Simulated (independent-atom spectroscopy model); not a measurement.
## X-ray reflectivity of IrO₂ / Si

Model calculation of the specular X-ray reflectivity by Parratt recursion with Névot-Croce roughness and Henke factors; no beam divergence or background; θ is the grazing angle of incidence, not 2θ. Photon energy 8047.8 eV; layers from the top.

```csv
layer,density (g/cm³),thickness (nm),roughness of its top (nm)
IrO₂,10.82,1.78,0.14
Si,2.33,substrate,0.59
```

| θ (°) | log₁₀ R |
| --- | --- |
| 0.1 | -0.02 |
| 0.15 | -0.04 |
| 0.2 | -0.06 |
| 0.25 | -0.51 |
| 0.3 | -0.81 |
| 0.35 | -1.00 |
| 0.4 | -1.16 |
| 0.45 | -1.29 |
| 0.5 | -1.41 |
| 0.55 | -1.52 |
| 0.6 | -1.62 |
| 0.65 | -1.72 |
| 0.7 | -1.81 |
| 0.75 | -1.90 |
| 0.8 | -1.99 |
| 0.85 | -2.07 |
| 0.9 | -2.16 |
| 0.95 | -2.24 |
| 1 | -2.32 |
| 1.05 | -2.40 |
| 1.1 | -2.49 |
| 1.15 | -2.57 |
| 1.2 | -2.65 |
| 1.25 | -2.73 |
| 1.3 | -2.81 |
| 1.35 | -2.90 |
| 1.4 | -2.98 |
| 1.45 | -3.07 |
| 1.5 | -3.15 |
| 1.55 | -3.24 |
| 1.6 | -3.32 |
| 1.65 | -3.40 |
| 1.7 | -3.49 |
| 1.75 | -3.57 |
| 1.8 | -3.65 |
| 1.85 | -3.74 |
| 1.9 | -3.81 |
| 1.95 | -3.89 |
| 2 | -3.96 |
| 2.05 | -4.03 |

The reflectivity stays below one half from 0.25° on. Away from its ends the grid shows no minima deeper than 0.02 in log₁₀ R, and log₁₀ R is -4.0 at 2.05°.
